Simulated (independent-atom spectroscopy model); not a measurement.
Calculated: angle-resolved photoelectron peak ratio of a uniform film on a substrate, with effective attenuation lengths from TPP-2M inelastic mean free paths (nominal band gaps) corrected for elastic scattering by the single-scattering albedo, Dirac-Hartree-Slater cross sections, magic-angle geometry in the dipole approximation. Angles are from the surface normal. Film SiC (2.95 g/cm³) on Al₂O₃ (3.95 g/cm³), photon energy 9251.7 eV, peaks Si 1s (film) and Al 1s (substrate).

Attenuation lengths: 11.4 nm for the film peak in the film, 11.8 nm for the substrate peak in the film and 12.7 nm in the substrate.

Q: The model is R = R∞·[1 − exp(−d/(L_f cos θ))]/exp(−d/(L_s cos θ)), with L_f and L_s the lengths of the film and substrate peaks in the film, and R∞ = 1.147 the ratio of the two bulk signals. How thick is the film?

| emission angle (°) | film/substrate ratio |
| --- | --- |
| 0 | 0.490 |
| 10 | 0.498 |
| 20 | 0.527 |
| 30 | 0.581 |
| 40 | 0.675 |
| 45 | 0.746 |
| 50 | 0.843 |
| 55 | 0.978 |

A: d = 4.1 nm. At normal emission 1 − exp(−d/L_f) = 0.302 and exp(−d/L_s) = 0.706, which gives R ≈ 0.490.
